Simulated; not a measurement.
**Calculated coordination and Bi-209 quadrupole coupling for BiTe**

Cell: an entry of the Crystallography Open Database (COD), its atoms then relaxed with PBE in this cell.

Space group P-3m1 (No. 164); a = 4.4230, c = 24.0020 Å, γ = 120.00°.

| site | Wyckoff | site symmetry | x | y | z |
| --- | --- | --- | --- | --- | --- |
| Bi1 | 2c | 3m. | 0.0000 | 0.0000 | 0.1248 |
| Bi3 | 2d | 3m. | 0.3333 | 0.6667 | 0.2917 |
| Bi5 | 2d | 3m. | 0.6667 | 0.3333 | 0.4649 |
| Te7 | 2d | 3m. | 0.3333 | 0.6667 | 0.0536 |
| Te9 | 2d | 3m. | 0.6667 | 0.3333 | 0.2088 |
| Te11 | 2c | 3m. | 0.0000 | 0.0000 | 0.3638 |

One atom of each set is listed.

Method: Kohn–Sham DFT, PBE, plane waves and PAW, scalar-relativistic, 420 eV cutoff, Γ-centred 9×9×2 k-points, Fermi–Dirac smearing 0.05 eV.

Q(Bi-209) = -516.0 mb.

Q: Order the Bi environments from the weakest to the strongest quadrupole coupling.
A. Bi1: 6 Te at 3.07–3.25 Å
B. Bi5: 3 Bi at 3.06 Å, 3 Te at 3.52 Å
C. Bi3: 6 Te at 3.08–3.24 Å

A: A (5.50 MHz, η = 0.00), C (27.8 MHz, η = 0.00), B (79.5 MHz, η = 0.00).

An axis of threefold or higher order runs through Bi1, Bi3 and Bi5, so V_zz lies along it and η is zero.

Spin–orbit coupling is left out, which by the program's warning shifts gradients at and beside heavy atoms such as Bi by some per cent, and by up to a factor of two. Newer work puts Q(²⁰⁹Bi) near −420 mb, which would lower these couplings by about a fifth. With a gap of 0.13 eV under a smearing of 0.05 eV the band edges are partly filled, so small gradients can hang on the smearing and the k-mesh.

Time and hardware: the run behind this (12 atoms in its input) took 7.9 min (wall time) on one thread of Arm Neoverse V1, with a peak memory of 1.2 GiB. Launch command: `dft run input.yaml --threads 1 --pin off --max-ram 3072MiB --backend cpu --events-out ev --progress --plain --runs-dir out`. The host was shared, and the program was a development build.
